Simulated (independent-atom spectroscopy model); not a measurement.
Line intensities are computed for a thin foil, without absorption or detector efficiency. Only a fixed set of main lines is modelled (Kα, Kβ; from Sc Lℓ, Lη, Lα, Lβ1-4,6,15, Lγ1-3; from Gd Mα and Mβ, which are rough), and Siegbahn partners within 80 eV are merged at their weighted mean. Lines under 0.5 % are left out. Conditions: 80 keV beam, spectrum up to 20 keV.

**Question.** Every element of the compound shows at least one peak. Which elements are present, and in what ratio?

```csv
energy (keV),relative intensity
1.582,100.0
1.633,27.8
2.050,89.3
2.127,41.5
3.045,2.0
3.272,0.65
3.443,53.3
3.663,22.5
3.734,9.3
3.905,6.3
4.132,2.7
4.376,1.8
6.753,2.1
7.650,46.3
7.857,0.52
8.266,2.3
8.607,3.7
8.709,19.5
8.847,4.9
9.048,7.9
9.362,4.7
9.443,41.4
10.144,3.5
10.490,2.1
10.840,0.56
10.854,2.1
11.071,16.4
11.235,2.5
11.248,8.5
12.942,3.2
13.273,0.53
13.361,0.67
```

In this model the signal per atom, relative to the largest, is 1.00 for the peak at 1.582, 0.893 for the peak at 2.050, 0.533 for the peak at 3.443.

**Answer.** LuSnPt. Assignments: 1.582 Lu Mα1,2, 1.633 Lu Mβ, 2.050 Pt Mα1,2, 2.127 Pt Mβ, 3.045 Sn Lℓ, 3.272 Sn Lη, 3.443 Sn Lα1,2, 3.663 Sn Lβ1, 3.734 Sn Lβ3,4, 3.905 Sn Lβ2,15, 4.132 Sn Lγ1, 4.376 Sn Lγ2,3, 6.753 Lu Lℓ, 7.650 Lu Lα1,2, 7.857 Lu Lη, 8.266 Pt Lℓ, 8.607 Lu Lβ4, 8.709 Lu Lβ1, 8.847 Lu Lβ3, 9.048 Lu Lβ2,15, 9.362 Pt Lα2, 9.443 Pt Lα1, 10.144 Lu Lγ1, 10.490 Lu Lγ2,3, 10.840 Pt Lβ6, 10.854 Pt Lβ4, 11.071 Pt Lβ1, 11.235 Pt Lβ3, 11.248 Pt Lβ2,15, 12.942 Pt Lγ1, 13.273 Pt Lγ2, 13.361 Pt Lγ3. Intensity over signal per atom gives Lu 100.0/1.00 ≈ 100, Pt 89.3/0.893 ≈ 100, Sn 53.3/0.533 ≈ 100, in the ratio 1 : 1 : 1.
